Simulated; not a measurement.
Input file for the program:

Input:
```yaml
crystal:
  lattice:
    - [2.2139988134, 0.0, 0.0]
    - [-1.1069994067, 1.9173792163, 0.0]
    - [0.0, 0.0, 3.4994430861]
  atoms:
    - { symbol: Be, position: [0.3333333333, 0.6666666667, 0.75] }
    - { symbol: Be, position: [0.6666666667, 0.3333333333, 0.25] }
kpoints:
  mp_grid: { grid: [21, 21, 12] }
  band_path:
    path:
      - [[0.0, 0.0, 0.0], [0.5, 0.0, 0.0], [0.3333333333, 0.3333333333, 0.0], [0.0, 0.0, 0.0], [0.0, 0.0, 0.5], [0.5, 0.0, 0.5], [0.3333333333, 0.3333333333, 0.5], [0.0, 0.0, 0.5]]  # Γ-M-K-Γ-A-L-H-A
      - [[0.5, 0.0, 0.5], [0.5, 0.0, 0.0]]  # L-M
      - [[0.3333333333, 0.3333333333, 0.5], [0.3333333333, 0.3333333333, 0.0]]  # H-K
    npoints: 12
basis: { xc_grid: 2 }
hamiltonian:
  xc: pbe
  dispersion: d3bj
  pseudopotentials: { paw: { folder: ./paw }, kind: paw }
scf:
  n_extra_bands: 8
  convergence: { dr2_threshold: 0.0000000001 }
  occupations: { method: gaussian, width: 0.1 }
checkpoint: { write: metal.run }
output:
  forces: true
  stress: true
  eigenvalues: true
  cutoff_correction: 700 eV
  dos:
    e_range: [-15.0, 12.0]
    de: 0.05
    nscf_kmesh: { grid: [32, 32, 18] }
    projected: { site_lists: { cell: [Be] } }
```

Output (shortened):

```
Pseudopotential: Be, paw, valence charge 2
Functional definition: PBE
Crystal: 2 atoms, lattice volume = 14.855 Å³
Basis set: ecut = 420 eV, 299 PW (Γ), exchange–correlation on 30×30×48 points (8 copies of the dense FFT grid, shifted against one another)
Bands: 10, of which v1, the nominal top of the filled ones, is band 2 counted from 1 (1 counted from 0)
Symmetry: 24 space group operations
Space group: P63/mmc (ITA 194), of the structure as read, at distance tolerance 2.5e-5 Å
k-points: 336 of 5292
SCF iter   1: F=—  HF=-186.312281 eV  |F-HF|=—  |Δ(HF+E_count)|=         —  Δρ=1.52e-2  dr2=2.45e-2  ethr=3.10e-3  ⟨swp⟩=5.1  Hψ=21095  notcnv=0  defer=511
preconditioner: auto → none
SCF iter   2: F=—  HF=-186.269857 eV  |F-HF|=—  |Δ(HF+E_count)|=   4.24e-2  Δρ=9.25e-3  dr2=9.26e-3  ethr=6.12e-4  ⟨swp⟩=1.4  Hψ=6264  notcnv=0  defer=595
SCF iter   3: F=—  HF=-186.258277 eV  |F-HF|=—  |Δ(HF+E_count)|=   1.16e-2  Δρ=5.66e-4  dr2=3.88e-5  ethr=2.32e-4  ⟨swp⟩=1.0  Hψ=2699  notcnv=0  defer=595
SCF iter   4: F=—  HF=-186.258280 eV  |F-HF|=—  |Δ(HF+E_count)|=   3.08e-6  Δρ=2.38e-5  dr2=5.25e-8  ethr=9.71e-7  ⟨swp⟩=1.0  Hψ=2703  notcnv=0  defer=595
SCF iter   5: F=—  HF=-186.258280 eV  |F-HF|=—  |Δ(HF+E_count)|=   4.22e-8  Δρ=4.81e-6  dr2=2.30e-9  ethr=1.31e-9  ⟨swp⟩=2.1  Hψ=3277  notcnv=0  defer=595
SCF iter   6: F=-186.258280 eV  HF=-186.258280 eV  |F-HF|=5.26e-12  |Δ(HF+E_count)|=   1.70e-9  Δρ=3.95e-7  dr2=1.87e-11  ethr=2.50e-12  ⟨swp⟩=5.7  Hψ=14532  notcnv=0
SCF 1 converged in 6 iterations: F = -186.258280 eV  dr2 = 1.87e-11
NSCF: frozen V_eff on 111 k-points
NSCF: frozen V_eff on 1020 k-points
SCF converged after 6 iterations
Free energy (F): -186.258280 eV
Harris-Foulkes:  -186.258280 eV  (|F-HF|=5.26e-12)
Internal energy: -186.256872 eV  (E = F + TS)
E sigma→0 (E₀):  -186.257576 eV
Entropy (-TS):   -0.001408 eV (-0.704 meV/atom)
Estimated correction to a cutoff of 700 eV: -0.000375 eV
Fermi energy:    8.757352 eV
--- Per-component energies (eV) ---
  E_band       = 13.884629
  E_kinetic    = 44.414218
  E_local      = 6.935902  (includes V_loc(G=0)·N_el)
  E_nonlocal   = 7.815868
  E_hartree    = 0.082073
  E_xc         = -41.464114
  E_vxc        = -42.206664  (∫ρ·V_xc dr)
  E_paw        = -118.035699  (= ΣΔE_a)
  E_vpaw       = -3.238837  (= ΣTr[D̂ρ^β])
  E_aug_tail   = -0.000001  (compensation charges beyond the density's cutoff)
  E_ewald      = -85.247307
  E_disp       = -0.757812  (pairwise vdW)
  E_smearing   = -0.001408  (= −TS)
  E_closure    = 0.000000  (closes the sum)
  Σ components = -186.258280   (vs F -186.258280, Δ=0.00e0)
  [band-id]    e_kinetic+e_local+e_nonlocal+2·e_hartree+e_vxc+e_vpaw+e_augmentation_tail = 13.884631   (vs E_band 13.884629, Δ=1.73e-6)
--- Forces (eV/Å), atoms counted from 1 ---
  atom   1  Be     0.00000000     0.00000000     0.00000000
  atom   2  Be     0.00000000     0.00000000     0.00000000
  max |Σ_I F_I| component: 3.70e-17 eV/Å
--- Stress (GPa, compression-positive) ---
       -0.009613       0.000000       0.000000
        0.000000      -0.009613       0.000000
        0.000000       0.000000      -0.010734
  P = ⅓ Tr σ = -0.0100 GPa (-0.100 kbar)
--- Band table (eV; the first three rows and the last of 336) ---
  k-point 0: bands = ["-2.9805", "4.0055", "9.9742", "25.5877", "25.5877", "28.5474", "28.5474", "30.6354", "36.9032", "38.3396"]
  k-point 1: bands = ["-2.9192", "3.6498", "10.4763", "25.6450", "25.6450", "28.5297", "28.5297", "30.1170", "37.2304", "38.0782"]
  k-point 2: bands = ["-2.7355", "2.8238", "11.7403", "25.8145", "25.8145", "28.4638", "28.4638", "28.7372", "37.5148", "37.5148"]
  k-point 335: bands = ["7.5303", "7.5303", "9.0519", "9.0519", "15.5434", "15.5434", "25.7307", "25.7307", "33.7785", "33.7785"]
```

Cost: very roughly 9 core-seconds on shared cores.

Space group P6_3/mmc (hcp (Mg type)). The PBE+D3(BJ) relaxation kept the symmetry of its start. The pairwise dispersion correction was not fitted to metals.

Potentials: the earlier of the program's two PAW sets.

The program is a plane-wave DFT code.
